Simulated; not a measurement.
An input:

Input:
```yaml
crystal:
  lattice:
    - [4.228975173, 1.5742816398, 0.0]
    - [-4.228975173, 1.5742816398, 0.0]
    - [-3.633544773, 0.0, 6.500045814]
  atoms:
    - { symbol: P, position: [0.1386156491, 0.8613843509, 0.0247550568] }
    - { symbol: P, position: [0.8613843509, 0.1386156491, 0.9752449432] }
    - { symbol: P, position: [0.398706993, 0.601293007, 0.6004908515] }
    - { symbol: P, position: [0.601293007, 0.398706993, 0.3995091485] }
    - { symbol: W, position: [0.8424295251, 0.1575704749, 0.2939073929] }
    - { symbol: W, position: [0.1575704749, 0.8424295251, 0.7060926071] }
kpoints:
  mp_grid: { grid: [14, 14, 7] }
basis: { xc_grid: 2 }
hamiltonian:
  xc: pbesol
  pseudopotentials: { paw: { folder: ./paw }, kind: paw }
scf:
  occupations: { method: gaussian, width: 0.05 }
relax:
  f_tol: 0.002
  max_steps: 60
  cell: { stress_tol: 0.015 }
output: { eigenvalues: true }
```

How many symmetry operations and irreducible k-points will the run report?

4 operations, 372 of 1372 k-points.

With a cutoff of 420 eV, how many plane waves at Γ?

1715.

It took roughly 90 core-seconds on shared server cores.

Space group C2/m. The workflow started from a Materials Project entry (that database holds measured and hypothetical structures alike); the Crystallography Open Database files this formula in space group No. 12, but the cells were not matched. Whether it is the stable phase at ambient conditions was not checked. The PBEsol relaxation kept the symmetry of its start; its stability against distortions is not shown here. The run is not spin-polarised. Spin–orbit coupling is left out wherever it is not named.

Potentials: the earlier of the program's two PAW sets. The files were generated under PBE; for other functionals the program regenerates the frozen cores, and for LDA and PBEsol the local potential too.

The program is a plane-wave DFT code.
